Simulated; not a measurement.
Two-dimensional P, first-principles data

P:
```xyz
8
Lattice="3.2894 0.0000 0.0000 0.0000 4.5496 0.0000 0.0000 0.0000 42.0000" Properties=species:S:1:pos:R:3 pbc="T T F"
P      0.0000     3.0108    19.2822
P      1.6447     1.5388    19.2822
P      0.0000     3.8156    17.1879
P      1.6447     0.7339    17.1879
P      0.0000     0.7339    24.8121
P      1.6447     3.8156    24.8121
P      0.0000     1.5388    22.7178
P      1.6447     3.0108    22.7178
```
Free-standing layer in the xy plane with vacuum along z and no interaction between images.

Method: the unnamed program at the r²SCAN+D4 level (PAW). Lattice and atoms are relaxed at this level; other levels are named.

Structure:

```
Property                                                  Value
-------------------------------------  ------------------------
In-plane lattice                       a = 3.289 Å, b = 4.550 Å
Distance between the outermost nuclei                    7.62 Å
```

Electronic structure:

```
Item                                                                  Value
-------------------------------------------  ------------------------------
Band gap                                                   0.25 eV (direct)
Valence-band maximum                                                   at Γ
Conduction-band minimum                                                at Γ
Ionisation potential (Kohn–Sham)                                    4.89 eV
Electron affinity (Kohn–Sham)                                       4.64 eV
Electron effective mass, in the valley at Γ  1.2 along x, 0.11 along y (mₑ)
Hole effective mass, in the valley at Γ       14 along x, 0.17 along y (mₑ)
HSE06 gap on the r²SCAN+D4 cell                                     0.70 eV
HSE06 ionisation potential                                          5.14 eV
```

Space group Pccm (bilayer, started shifted by b/2). The layer was typed in or built on a layer type; whether it exists free-standing was not checked. The r²SCAN+D4 relaxation kept the symmetry of its start; its stability against distortions is not shown here.

Potentials: the later of the program's two PAW sets.
